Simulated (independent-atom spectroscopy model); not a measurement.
**X-ray reflectivity of TiSi₂ / Al₂O₃**

Calculated: specular X-ray reflectivity by Parratt recursion with Névot-Croce roughness and Henke factors; no beam divergence or background; θ is the grazing angle of incidence, not 2θ. Photon energy 6930.3 eV; layers from the top.

```
layer  density (g/cm³)  thickness (nm)  roughness of its top (nm)
TiSi₂             3.88            8.82                       0.16
Al₂O₃             3.95       substrate                       0.27
```

(θ (°), log₁₀ R): (0.100, -0.02), (0.150, -0.03), (0.200, -0.04), (0.250, -0.06), (0.300, -0.10), (0.350, -0.73), (0.400, -1.23), (0.450, -1.49), (0.500, -1.70), (0.550, -1.88), (0.600, -2.06), (0.650, -2.23), (0.700, -2.41), (0.750, -2.58), (0.800, -2.74), (0.850, -2.86), (0.900, -2.96), (0.950, -3.04), (1.000, -3.10), (1.050, -3.17), (1.100, -3.24), (1.150, -3.32), (1.200, -3.41), (1.250, -3.51), (1.300, -3.62), (1.350, -3.71), (1.400, -3.79), (1.450, -3.85), (1.500, -3.89), (1.550, -3.92), (1.600, -3.96), (1.650, -4.00), (1.700, -4.05), (1.750, -4.11), (1.800, -4.18), (1.850, -4.26), (1.900, -4.34), (1.950, -4.40), (2.000, -4.45), (2.050, -4.48)

The reflectivity stays below one half from 0.35° on. Away from its ends the grid shows no minima deeper than 0.02 in log₁₀ R, and log₁₀ R is -4.5 at 2.05°.
